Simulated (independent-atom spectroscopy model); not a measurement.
## X-ray fluorescence of LiTbW₂O₈

Material: LiTbW₂O₈, density 7.206 g/cm³ (from a DFT-relaxed cell). Calculated with the Sherman equation for a thick sample under monochromatic light: primary fluorescence only, ideal detector. Only a fixed set of main lines is modelled (Kα, Kβ; from Sc Lℓ, Lη, Lα, Lβ1-4,6,15, Lγ1-3; from Gd Mα and Mβ, which are rough), and Siegbahn partners within 80 eV are merged at their weighted mean. Lines under 1 keV or 0.3 % are left out.

Input settings:

```yaml
task: "xrf"
elements: ["Li", "Tb", "W", "O"]
counts: [1, 1, 2, 8]
density: 7.206   # g/cm^3
photon_energy: 20.216   # keV
incidence_angle: 30   # deg
take_off_angle: 60   # deg
```

Conditions: 20.216 keV photons, incidence 30°, take-off 60° from the surface.

```
energy (keV)  assignment  relative intensity  depth (μm)
       1.773     W Mα1,2                 2.2        0.61
       1.834        W Mβ                0.67        0.54
       5.546       Tb Lℓ                0.51         3.0
       6.269    Tb Lα1,2                15.5         3.9
       6.940      Tb Lβ4                 2.8         4.6
       6.977      Tb Lβ1                11.8         4.7
       7.097      Tb Lβ3                 4.1         4.8
       7.367   Tb Lβ2,15                 3.5         5.1
       7.387        W Lℓ                 5.2         5.2
       8.105      Tb Lγ1                 2.2         4.9
       8.391     W Lα1,2               100.0         4.7
       8.413    Tb Lγ2,3                 1.7         4.7
       8.724        W Lη                 1.9         4.7
       9.525       W Lβ4                11.1         5.5
       9.612       W Lβ6                 1.3         5.6
       9.672       W Lβ1                81.6         5.6
       9.819       W Lβ3                14.6         5.8
       9.960    W Lβ2,15                22.3         5.9
      11.285       W Lγ1                14.1         5.2
      11.646     W Lγ2,3                 5.5         4.8
```

The depth is the 1/e sampling depth of each line in this geometry.

No peak is listed for Li, O: its lines are not excited, lie outside the range or fall under the cut.
